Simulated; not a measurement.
ScSi:
```cif
data_Sc2Si2
_chemical_formula_sum 'Sc2 Si2'
_space_group_name_H-M_alt 'P 1'
_space_group_IT_number 1
_cell_length_a 5.29325
_cell_length_b 5.29325
_cell_length_c 3.63593
_cell_angle_alpha 90.000
_cell_angle_beta 90.000
_cell_angle_gamma 136.166
loop_
_space_group_symop_operation_xyz
  'x, y, z'
loop_
_atom_site_label
_atom_site_type_symbol
_atom_site_fract_x
_atom_site_fract_y
_atom_site_fract_z
_atom_site_occupancy
Sc1 Sc 0.13906 0.86094 0.75000 1
Sc2 Sc 0.86094 0.13906 0.25000 1
Si1 Si 0.41841 0.58159 0.75000 1
Si2 Si 0.58159 0.41841 0.25000 1
```

Relaxed with PBEsol.

### Question
Which orbitals make up the states near the Fermi level in PBEsol (plane waves, PAW)?

### Answer
Within 0.5 eV of the Fermi level: Sc 3d 77 %, Si 3p 16 %, outside the projected shells 5 %. Projections are on Löwdin-orthogonalised atomic valence shells; empty p or d shells of many metals are not among them.

### Question
Tabulate the density of states.

### Answer
States/eV per cell of 4 atoms, in 0.25 eV bins, energy from the Fermi level.

```tsv
E (eV)	total	Sc 3d	Si 3p	Si 3s
-7.85	0.36	0.04	0.09	0.21
-7.60	0.58	0.09	0.14	0.34
-7.35	0.44	0.07	0.10	0.25
-7.10	0.55	0.07	0.13	0.30
-6.85	0.72	0.09	0.17	0.36
-6.60	1.04	0.13	0.23	0.54
-6.35	1.14	0.16	0.25	0.58
-6.10	1.13	0.20	0.25	0.56
-5.85	1.26	0.23	0.32	0.58
-5.60	0.56	0.09	0.16	0.25
-5.35	0.15	0.02	0.05	0.07
-5.10	0.18	0.02	0.11	0.01
-4.85	0.50	0.06	0.31	0.03
-4.60	0.91	0.11	0.57	0.08
-4.35	1.35	0.16	0.86	0.10
-4.10	1.58	0.21	1.06	0.07
-3.85	1.45	0.24	0.94	0.09
-3.60	1.62	0.29	1.05	0.10
-3.35	2.17	0.40	1.46	0.11
-3.10	1.83	0.38	1.18	0.09
-2.85	1.75	0.40	1.09	0.09
-2.60	2.68	0.63	1.73	0.11
-2.35	3.27	0.84	2.09	0.11
-2.10	4.56	1.33	2.91	0.09
-1.85	3.15	1.21	1.76	0.07
-1.60	1.62	0.75	0.80	0.02
-1.35	1.09	0.59	0.45	0.01
-1.10	1.37	0.84	0.43	0.02
-0.85	2.48	1.67	0.58	0.03
-0.60	2.48	1.72	0.55	0.02
-0.35	2.13	1.55	0.42	0.01
-0.10	2.06	1.56	0.34	0.01
0.15	2.18	1.71	0.29	0.01
0.40	2.03	1.64	0.23	0.01
0.65	2.11	1.71	0.18	0.02
0.90	1.76	1.43	0.17	0.02
1.15	1.87	1.52	0.18	0.02
1.40	2.78	2.22	0.30	0.04
1.65	3.07	2.46	0.32	0.04
1.90	3.42	2.78	0.31	0.05
2.15	3.84	3.16	0.31	0.08
2.40	5.08	4.15	0.33	0.12
2.65	4.53	3.70	0.29	0.16
2.90	4.77	4.00	0.31	0.13
3.15	5.20	4.01	0.48	0.36
3.40	4.76	3.49	0.47	0.43
```

Space group Cmcm. The first step of the workflow began from a Materials Project structure, measured or hypothetical; the Crystallography Open Database copy checked does not list it. Whether it is the stable phase at ambient conditions was not checked. Symmetry was held in the PBEsol relaxation; whether a distortion lowers the energy is not shown. No spin polarisation was allowed.

Potentials: the earlier of the program's two PAW sets. The files were generated under PBE; for other functionals the program regenerates the frozen cores, and for LDA and PBEsol the local potential too.
